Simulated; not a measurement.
Values for one crystal, relaxed and computed with PBE in a plane-wave PAW code; other levels are named.

| Property | Value |
|---|---|
| Volume per atom | 13.90 Å³ |
| Band gap | 1.20 eV (indirect) |
| Hole effective mass, band 3 of 3 at the edge | 0.21 along [100], 0.12 along [110], 0.10 along [111] (mₑ) |
| Hole effective mass, band 1 of 3 at the edge | 0.24 along [100], 1.9 along [110], 0.57 along [111] (mₑ) |
| Formation energy from the elements (no fitted shifts) | -0.027 eV/atom |
| Valence-band maximum | at Γ |
| Smallest direct gap on the standard path | 3.26 eV |

### Question
Which compound is it?
A) AlN, rock salt
B) BeS, zinc blende
C) BAs, zinc blende
D) SiC, zinc blende

### Answer
C, BAs, zinc blende

Space group F-43m (zinc blende). The cell was relaxed with PBE under the symmetry of its start. The volume moved by 20 % from the start of the relaxation. The references are the lowest solids computed at this level, not always the standard phases. Scalar-relativistic: spin–orbit coupling is off unless named, which matters more the heavier the elements.

Potentials: the later of the program's two PAW sets.
